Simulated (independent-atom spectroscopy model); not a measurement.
Simulated ion backscattering from a thin film (Rutherford cross sections with L'Ecuyer screening, mean atomic weights, no energy loss or resonances); ideal resolution, and atoms about as light as the ion give no peak. Conditions: 2 MeV ⁴He ions, scattering angle 165°.

Question: Which composition gives this spectrum?

| energy (keV) | relative intensity |
| --- | --- |
| 1768 | 44.7 |
| 1845 | 100.0 |

In this model the signal per atom, relative to the largest, is 0.447 for the peak at 1768, 1.00 for the peak at 1845.

A. Te₃Pt₂
B. Te₃Pt
C. TePt
D. Te₂Pt

Answer: C. Assignments: 1768 Te, 1845 Pt. Intensity over signal per atom gives Te 44.7/0.447 ≈ 100, Pt 100.0/1.00 ≈ 100, in the ratio 1 : 1.
